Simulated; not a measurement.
Pb (fcc (Cu type)), relaxed and computed with several functionals (plane waves, PAW). Much of their spread follows the volume that each gives.

```json
[
 {"functional": "PBE", "V (Å³/atom)": "32.02", "K_Hill (GPa)": "39.4"},
 {"functional": "r²SCAN+D4", "V (Å³/atom)": "30.71", "K_Hill (GPa)": "?"},
 {"functional": "PBEsol", "V (Å³/atom)": "30.04", "K_Hill (GPa)": "47.2"},
 {"functional": "LDA", "V (Å³/atom)": "29.08", "K_Hill (GPa)": "51.9"},
 {"functional": "r²SCAN", "V (Å³/atom)": "31.17", "K_Hill (GPa)": "44.0"}
]
```

Question: Fit a straight line to ln K against ln V and predict the withheld value.

Answer: Least squares on the 4 shown rows: ln K = -2.73 × ln V + (13.151), with a scatter of 1 %. For r²SCAN+D4 this gives 44.8. The run itself gave 46.0, slightly above the line, as is r²SCAN without D4. With only four points in the fit, a miss of this size is no sign of a separate effect.

All cells were relaxed under the symmetry of their starts (and spin orders); stability against distortions was not tested throughout. Spin–orbit coupling is left out wherever it is not named.

Potentials: the later of the program's two PAW sets.

The program is a plane-wave DFT code.
